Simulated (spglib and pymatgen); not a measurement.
**Ba2ZnN2: a form to analyse**

Ba2ZnN2: tetragonal, a = 4.1967 Å, b = 4.1967 Å, c = 12.9837 Å, α = 90.00°, β = 90.00°, γ = 90.00°.

**Question.** Give the spacings of the planes (103) and (313) and the angle between them.

**Answer.** d(103) = 3.013 Å, d(313) = 1.269 Å, angle between normals 31.2°; both lie in the zone [-3 6 1].

**Question.** Compute d for (113) and (223) and their interplanar angle.

**Answer.** d(113) = 2.447 Å, d(223) = 1.404 Å, angle between normals 15.5°; both lie in the zone [-1 1 0].

**Question.** Compute d for (-1 2 0) and (130) and their interplanar angle.

**Answer.** d(-1 2 0) = 1.877 Å, d(130) = 1.327 Å, angle between normals 45.0°; both lie in the zone [0 0 -1].

Coordinates from mp-9307 of the Materials Project (computed, not measured). (spglib and pymatgen; tolerance 0.01 Å.)
